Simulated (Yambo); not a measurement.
Yambo run on a free-standing CdI2 monolayer (symmetry P-3m1, slab cell 16.4 Å high). The wavefunctions are PBEsol (pw.x of Quantum ESPRESSO, ONCV potentials, scalar-relativistic) ones on a 6×6×1 mesh (17 occupied bands); a = 4.2207 Å, b = 4.2207 Å, c = 16.4000 Å, α = 90.00°, β = 90.00°, γ = 120.00°.

Yambo input:

```
rim_cut
HF_and_locXC
RandQpts= 1000000
RandGvec= 2 Ry
CUTGeo= "slab z"
EXXRLvcs= 102 Ry
VXCRLvcs= 408 Ry
% QPkrange
 1 | 1 | 17 | 18 |
 4 | 4 | 17 | 18 |
 7 | 7 | 17 | 18 |
%
```

k points by index: 1 = Γ, 4 = M, 7 = K.

Resulting energies as the program prints them:

```
#    K-point    Band    Eo [eV]    Ehf [eV]    Vxc [eV]    Vnlxc [eV]
#
    1    17    0.000000    -2.720007    -12.47312    -15.19313
    1    18    2.935865    6.784790    -10.46286    -6.613933
    4    17    -0.211286    -3.047428    -12.24445    -15.08059
    4    18    2.460967    6.272844    -10.97551    -7.163631
    7    17    -0.619883    -3.667156    -11.70676    -14.75403
    7    18    3.160343    7.234138    -11.46388    -7.390084
```
Exchange alone, without screening.

Spin-orbit coupling is not included.

Geometry relaxed with PBEsol.

This is a model layer cut from the bulk structure; whether it is stable on its own was not checked.
